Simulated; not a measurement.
The relaxed structure here is a generated cell of InP: the first start was made by placing the elements on the sites of a structure type, and the end was not matched to a known phase here, so it may be hypothetical. Known forms of InP include space group No. 216.

The end point of a relaxation of InP. Level of theory: PBEsol (plane waves to 420 eV, PAW, scalar-relativistic).

```
CELL_PARAMETERS angstrom
      3.68025     0.00000     0.00000
      0.00000     3.68025     0.00000
      0.00000     0.00000     6.64548
ATOMIC_POSITIONS crystal
  In 0.00000 0.00000 0.78647
  In 0.00000 0.00000 0.21353
  P  0.50000 0.50000 0.66316
  P  0.50000 0.50000 0.33684
```

Task: Find the space group and the Wyckoff positions (tolerance 0.01 Å).

Result: Space group P4/mmm (No. 123); a = 3.6803 Å, b = 3.6803 Å, c = 6.6455 Å, α = 90.00°, β = 90.00°, γ = 90.00°

```
atom  site  symmetry       x       y       z
----  ----  --------  ------  ------  ------
In      2g       4mm  0.0000  0.0000  0.2135
P       2h       4mm  0.5000  0.5000  0.3368
```

Task: Give the shortest distances between elements (the closest pairs, up to four, under 3.6 Å).

Result: P–P 2.17 Å; In–P 2.73 Å; In–In 2.84 Å.

| Item | Result |
|---|---|
| Volume per atom | 22.50 Å³ |
| Band gap | no gap (metallic) |
| Density of states at the Fermi level | about 0.27 states/eV/atom (0.05 eV Fermi–Dirac broadening, 13×13×7 k-mesh) |

No spin polarisation in the result.

The run could not lose the symmetry of its start: the end is stationary, and may be a saddle point rather than a minimum.

It was reached from a disturbed copy of a P4/mmm (No. 123) cell, against which it lies -0.21 eV/atom.
